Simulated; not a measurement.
In PBE (plane waves, PAW), MgAl₃N₃O in the monoclinic phase (Pm; Pearson symbol mP8) relaxes to a = 5.086 Å, b = 3.172 Å, c = 5.531 Å, β = 90.1°. Mg has 4 nearest neighbours from 1.98 Å (tetrahedral); Al on 1b has 4 nearest neighbours from 1.80 Å (tetrahedral); O has 4 nearest neighbours from 1.96 Å (tetrahedral); N on 1b has 4 nearest neighbours from 1.80 Å (tetrahedral). Against the elements it lies at -145 kJ/mol of atoms, with no fitted shifts.

The Kohn–Sham gap is 1.77 eV (direct). The valence maximum lies at Γ and the conduction minimum at Γ. The electron mass is 0.28, 0.28, 0.29 mₑ (principal values). The hole mass is 0.36, 7.6, 22 mₑ (principal values).

The bulk modulus is 157 GPa.

The start of the workflow was typed in or built on a structure type; neither database checked (COD, Materials Project) lists it. Its standing as an ambient phase is unchecked. The PBE relaxation kept the symmetry of its start; whether a distortion lowers the energy is not shown. The references are the lowest solids computed at this level, not always the standard phases (solids in place of the gases).

Potentials: the earlier of the program's two PAW sets.
